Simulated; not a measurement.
An input:

Input:
```yaml
crystal:
  lattice:
    - [5.7050312791, 0.0, 0.0]
    - [-2.8525156396, 4.9407020171, 0.0]
    - [0.0, 0.0, 4.4599331181]
  atoms:
    - { symbol: Rh, position: [0.0, 0.5, 0.0] }
    - { symbol: Rh, position: [0.5, 0.0, 0.0] }
    - { symbol: Rh, position: [0.5, 0.5, 0.0] }
    - { symbol: Pb, position: [0.6666666667, 0.3333333333, 0.5] }
    - { symbol: Pb, position: [0.3333333333, 0.6666666667, 0.5] }
    - { symbol: Pb, position: [0.0, 0.0, 0.0] }
kpoints:
  mp_grid: { grid: [8, 8, 9] }
  band_path:
    path:
      - [[0.0, 0.0, 0.0], [0.5, 0.0, 0.0], [0.3333333333, 0.3333333333, 0.0], [0.0, 0.0, 0.0], [0.0, 0.0, 0.5], [0.5, 0.0, 0.5], [0.3333333333, 0.3333333333, 0.5], [0.0, 0.0, 0.5]]  # Γ-M-K-Γ-A-L-H-A
      - [[0.5, 0.0, 0.5], [0.5, 0.0, 0.0]]  # L-M
      - [[0.3333333333, 0.3333333333, 0.5], [0.3333333333, 0.3333333333, 0.0]]  # H-K
    npoints: 12
hamiltonian:
  xc: r2scan
  pseudopotentials: { kind: paw }
scf:
  n_extra_bands: 12
  convergence: { dr2_threshold: 0.0000000001 }
  occupations: { method: gaussian, width: 0.1 }
checkpoint: { write: metal.run }
output:
  forces: true
  stress: true
  eigenvalues: true
  cutoff_correction: 700 eV
  dos:
    e_range: [-15.0, 12.0]
    de: 0.05
    nscf_kmesh: { grid: [13, 13, 14] }
    projected: { site_lists: { cell: [Pb, Rh] } }
```

Task: How many symmetry operations and irreducible k-points will the run report?

Result: 24 operations, 50 of 576 k-points.

Task: With a cutoff of 500 eV, how many plane waves at Γ?

Result: 3221.

It took about 3 core-minutes (a rough figure) on shared server cores.

Space group P6/mmm. The first step of the workflow began from a Materials Project structure, measured or hypothetical; the Crystallography Open Database files this formula in space group No. 191, but the cells were not matched. Whether it is the stable phase at ambient conditions was not checked. The r²SCAN relaxation kept the symmetry of its start; whether a distortion lowers the energy is not shown. No spin polarisation was allowed. Scalar-relativistic: spin–orbit coupling is off unless named, which matters more the heavier the elements.

Potentials: the later of the program's two PAW sets.

The program is a plane-wave DFT code.
